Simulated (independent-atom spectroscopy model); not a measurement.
**X-ray fluorescence of TiIN**

Material: TiIN, density 5.055 g/cm³ (from a cell in the Crystallography Open Database). Calculated with the Sherman equation for a thick sample under monochromatic light: primary fluorescence only, ideal detector. Only a fixed set of main lines is modelled (Kα, Kβ; from Sc Lℓ, Lη, Lα, Lβ1-4,6,15, Lγ1-3; from Gd Mα and Mβ, which are rough), and Siegbahn partners within 80 eV are merged at their weighted mean. Lines under 1 keV or 0.3 % are left out.

Conditions: 8.048 keV photons, incidence 45°, take-off 45° from the surface.

| energy (keV) | assignment | relative intensity | depth (μm) |
| --- | --- | --- | --- |
| 3.485 | I Lℓ | 1.8 | 2.2 |
| 3.780 | I Lη | 0.83 | 2.4 |
| 3.936 | I Lα1,2 | 56.9 | 2.6 |
| 4.221 | I Lβ1 | 34.1 | 2.8 |
| 4.292 | I Lβ3,4 | 13.3 | 2.9 |
| 4.371 | I Lβ6 | 0.53 | 3.0 |
| 4.508 | I Lβ2,15 | 9.5 | 3.1 |
| 4.509 | Ti Kα1,2 | 100.0 | 3.1 |
| 4.803 | I Lγ1 | 3.3 | 1.9 |
| 4.932 | Ti Kβ1,3 | 6.9 | 1.6 |
| 5.065 | I Lγ2,3 | 1.4 | 1.4 |

The depth is the 1/e sampling depth of each line in this geometry.

Q: How do the shares of the listed intensity compare with the atomic fractions?

A: I: 53.2 % of the intensity, 33.3 % of the atoms; Ti: 46.8 % of the intensity, 33.3 % of the atoms. Excitation, fluorescence yield and absorption in the matrix differ from line to line. No peak is listed for N (not excited, outside the range or under the cut).
